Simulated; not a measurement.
Relaxed candidate structures of Si:

A. Fd-3m, origin choice 1 (No. 227), cF8, diamond type; a = b = c = 5.4446 Å, α = β = γ = 90.00°; Si 8a (0.000, 0.000, 0.000)

B. I4₁/amd, origin choice 1 (No. 141), tI4; a = b = 4.7922 Å, c = 2.6553 Å, α = β = γ = 90.00°; Si 4a (0.000, 0.000, 0.000)

C. P6₃/mmc (No. 194), hP2, hcp (Mg type); a = b = 2.6424 Å, c = 4.5284 Å, α = β = 90.00°, γ = 120.00°; Si 2d (0.667, 0.333, 0.250)

D. R-3m, hexagonal axes (No. 166), hR12; a = 7.167 Å, b = 7.167 Å, c = 14.892 Å, α = 90.00°, β = 90.00°, γ = 120.00°; Si 18h (0.242, 0.121, 0.098); Si 18h (0.220, 0.439, 0.042)

E. P6/mmm (No. 191), hP4; a = 5.1648 Å, b = 5.1648 Å, c = 2.5181 Å, α = 90.00°, β = 90.00°, γ = 120.00°; Si 1b (0.000, 0.000, 0.500); Si 3f (0.000, 0.500, 0.000)

Problem. Rank these by energy per atom (lowest first), as r2SCAN (plane waves to 500 eV, PAW, scalar-relativistic) gives it.

Solution. A (reference, the lowest among the structures calculated here), B (+0.43 eV/atom), D (+0.61 eV/atom), E (+0.66 eV/atom), C (+0.69 eV/atom)

Problem. Which candidates are metallic at this level, and what gaps do the others have?

Solution. No gap: B, C, D, E. A: 0.78 eV (no spin-orbit coupling).

 1 generated cell of layers, chains or molecules, poorly bound without dispersion, is left out. Each run could gain symmetry but not lose that of its start, so entries can be saddle points. From databases, or of a type measured for this composition: Fd-3m, cF8, diamond type (A), and the β-Sn type (B) and hcp (C), which silicon takes under high pressure; D and E are generated cells (placed on a structure type or drawn at random) that were not matched to a known phase here. Energies are at zero temperature and pressure, without zero-point motion. Each cell has its own k-point mesh; energy differences are given only to the digits this allows. No spin polarisation in the result.
